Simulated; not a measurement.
CoPtO2 (R-3m), relaxed and computed with several functionals (plane waves, PAW).

```
functional  a (Å)   c (Å)  V (Å³/atom)  ΔH_f (eV/atom)
----------  -----  ------  -----------  --------------
PBEsol      2.809  17.711        10.09           -0.88
r²SCAN      2.821  17.803        10.23           -1.06
PBE         2.854  17.901        10.52           -0.82
```

Began spin-polarised and lost the moments: CoPtO2, R-3m (Pt on 3a, Co on 3b, O on 6c) with PBEsol; CoPtO2, R-3m (Pt on 3a, Co on 3b, O on 6c) with r²SCAN; CoPtO2, R-3m (Pt on 3a, Co on 3b, O on 6c) with PBE. All cells were relaxed under the symmetry of their starts (and spin orders); stability against distortions was not tested throughout. No Hubbard U is applied. Scalar-relativistic: spin–orbit coupling is off unless named, which matters more the heavier the elements.

Potentials: the later of the program's two PAW sets.

The program is a plane-wave DFT code.

Formation energies count from the lowest solids of the elements computed at the same level, not from gases.
